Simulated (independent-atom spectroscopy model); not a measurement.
Ion backscattering of LaNi₂AsN

Material: LaNi₂AsN, density 7.876 g/cm³ (from a DFT-relaxed cell). Calculated for a thin film: kinematic factor at the mean atomic weight, Rutherford cross section in the laboratory frame with L'Ecuyer screening, area = atoms × cross section. Energy loss, isotope splitting and nuclear resonances are left out, resolution is ideal, and atoms about as light as the ion give no peak.

Conditions: 3 MeV ⁷Li ions, scattering angle 165°.

```
energy (keV)  assignment  relative intensity  kinematic factor  cross section (b/sr)
         343           N                0.87            0.1144                0.0375
        1871          Ni                47.5            0.6236                  1.02
        2074          As                33.3            0.6912                  1.43
        2459          La               100.0            0.8197                  4.29
```

Q: How do the shares of the listed intensity compare with the atomic fractions?

A: La: 55.0 % of the intensity, 20.0 % of the atoms; Ni: 26.1 % of the intensity, 40.0 % of the atoms; As: 18.3 % of the intensity, 20.0 % of the atoms; N: 0.5 % of the intensity, 20.0 % of the atoms. The Rutherford cross section grows roughly as Z².
